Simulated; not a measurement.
Monolayer Co (flat triangular-type, P6/mmm in the vacuum cell, 1 atoms) under equal strain ε along x and y, atoms relaxed, PBE in a plane-wave PAW code. Strained cells keep size and symmetry, so buckling is not allowed; words on stability below refer to the unstrained layer.

```
ε (%)  tension xx (N/m)
-----  ----------------
-4                -6.98
-2                -3.13
0                  0.00
2                  2.63
4                     ?
```

Task: Fit the shown tensions and predict the withheld one.

Result: A parabola gives σ = 0.03 + 144.5ε + (-763)ε² N/m, whose slope estimates C11 + C12. At ε = 0.04 that is 4.59 N/m. The run itself gave 4.74 N/m.

The layer was typed in or built on a layer type; whether it exists free-standing was not checked. It is flat by the symmetry kept. The PBE relaxation kept the symmetry of its start; whether a distortion lowers the energy is not shown. The final state is ferromagnetic, chosen from 2 collinear starts compared on coarse meshes (ties went to the first, and starts can fall back to one state), not a proven ground state.

Potentials: the later of the program's two PAW sets.
